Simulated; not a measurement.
CaI₂:
```xyz
3
Lattice="4.4330 0.0000 0.0000 -2.2165 3.8391 0.0000 0.0000 0.0000 6.9226" Properties=species:S:1:pos:R:3 pbc="T T T"
Ca     0.0000     0.0000     0.0000
I      0.0000     2.5594     1.7822
I      2.2165     1.2797     5.1404
```

Relaxed with PBE+D3(BJ).

**Question.** Map the valence electron density (e/Å³), cut off at 0.8 on the plane through (0.000, 0.000, 0.000) spanned by u = [0, 0, 1] and v = [1, -1, 0] in lattice vectors, from PBE+D3(BJ) in a plane-wave PAW code.

**Answer.** x is the fraction of u, y of v (the angle between them is 90°; rows are the nearest grid lines); atoms in the plane: Ca at (0.00, 0.00), I at (0.26, 0.33), I at (0.74, 0.67).
```
|999994100000000000000000000001499999|
|999982100000000000000000000001289999|
|999941000000000000000000000001149999|
|332100000000000000000001111111112333|
|000000000000000000001123455554321110|
|000000000000000000001246899986532110|
|000000000000000000013599999999963210|
|000000000000000000124899999999985210|
|000000000000000000124899999999985210|
|000000000000000000113699999999964210|
|000000001100000000011347999997532110|
|000001111111100000001124566654321100|
|001123456665421100000001111111100000|
|011235799999743110000000001100000000|
|012469999999996311000000000000000000|
|012589999999998421000000000000000000|
|012589999999998421000000000000000000|
|012369999999995310000000000000000000|
|011235689998642100000000000000000000|
|011123455554321100000000000000000000|
|333211111111100000000000000000001233|
|999941100000000000000000000000149999|
|999982100000000000000000000001289999|
|999994100000000000000000000001499999|
```
Scale: ten equal steps from 0.004 (start of '0') to 0.800 (end of '9'), in the order '0123456789'; x runs from 0.000 to 1.00, y from 0.000 (bottom) to 1.00 (top).

The density is the valence pseudo-density with augmentation charge, so density and ELF within about 1 Å of a nucleus are not all-electron values.

Space group P-3m1 (CdI2 type). The workflow started from a Materials Project entry (that database holds measured and hypothetical structures alike); the Crystallography Open Database files this formula in space group No. 164, but the cells were not matched. Its standing as an ambient phase is unchecked. Symmetry was held in the PBE+D3(BJ) relaxation; phonons on a q-mesh show no instability. Scalar-relativistic: spin–orbit coupling is off unless named, which matters more the heavier the elements.

Potentials: the later of the program's two PAW sets.
